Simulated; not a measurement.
Values for one crystal, relaxed and computed with PBEsol (plane waves, PAW); other levels are named.

```yaml
volume_per_atom: 15.55 Å³
band_gap: 4.21 eV (smallest direct gap 4.21 eV)
conduction_band_minimum: on the Γ–S0 line, 97 % of the way from Γ (k = 0.000, 0.333, -0.333 in fractions of the reciprocal vectors) (6 equivalent valleys)
Bulk modulus (Birch–Murnaghan fit): 114 GPa
mechanical_stability: stable (all eigenvalues of C positive)
hill_bulk_and_shear_moduli: 119 and 53.4 GPa
Young's modulus: 139 GPa
```

### Question
Which of these materials gives this?
A) CdIn2O4, spinel
B) LiF, rock salt
C) LaOF, R-3m (La on 6c, O on 6c, F on 6c)
D) B4C, R-3m (B on 18h, B on 18h, C on 6c, C on 3b)

### Answer
C, LaOF, R-3m (La on 6c, O on 6c, F on 6c)

The workflow started from a Materials Project entry (that database holds measured and hypothetical structures alike); the Crystallography Open Database files this formula in space group No. 166, but the cells were not matched. Its standing as an ambient phase is unchecked. Symmetry was held in the PBEsol relaxation; its stability against distortions is not shown here. Scalar-relativistic: spin–orbit coupling is off unless named, which matters more the heavier the elements.

Potentials: the later of the program's two PAW sets.
